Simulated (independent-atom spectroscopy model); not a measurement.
X-ray reflectivity of Al / Pd / SiC

Model calculation of the specular X-ray reflectivity by Parratt recursion with Névot-Croce roughness and Henke factors; no beam divergence or background; θ is the grazing angle of incidence, not 2θ. Photon energy 6930.3 eV; layers from the top.

```tsv
layer	density (g/cm³)	thickness (nm)	roughness of its top (nm)
Al	2.54	39.2	0.48
Pd	11.79	23.2	0.88
SiC	3.21	substrate	0.54
```

```
θ (°)  log₁₀ R
 0.07    -0.01
 0.09    -0.01
 0.11    -0.01
 0.13    -0.01
 0.15    -0.01
 0.17    -0.02
 0.19    -0.02
 0.21    -0.03
 0.23    -0.04
 0.25    -0.05
 0.27    -0.12
 0.29    -0.94
 0.31    -0.17
 0.33    -0.18
 0.35    -0.34
 0.37    -0.28
 0.39    -0.18
 0.41    -0.20
 0.43    -0.28
 0.45    -0.32
 0.47    -0.28
 0.49    -0.27
 0.51    -0.36
 0.53    -0.54
 0.55    -0.72
 0.57    -0.86
 0.59    -0.95
 0.61    -0.98
 0.63    -1.16
 0.65    -1.44
 0.67    -1.60
 0.69    -1.77
 0.71    -1.75
 0.73    -1.61
 0.75    -1.68
 0.77    -1.84
 0.79    -1.81
 0.81    -1.85
 0.83    -2.16
 0.85    -2.64
 0.87    -2.62
 0.89    -2.60
 0.91    -2.43
 0.93    -2.11
 0.95    -2.02
 0.97    -2.22
 0.99    -2.78
 1.01    -3.60
 1.03    -3.82
 1.05    -3.93
 1.07    -2.89
 1.09    -2.52
 1.11    -2.53
 1.13    -2.78
 1.15    -2.94
 1.17    -2.83
 1.19    -2.94
 1.21    -3.51
 1.23    -4.01
 1.25    -3.45
```

The reflectivity stays below one half from 0.51° on. Away from its ends the grid shows 9 minima deeper than 0.02 in log₁₀ R, and log₁₀ R is -3.5 at 1.25°.
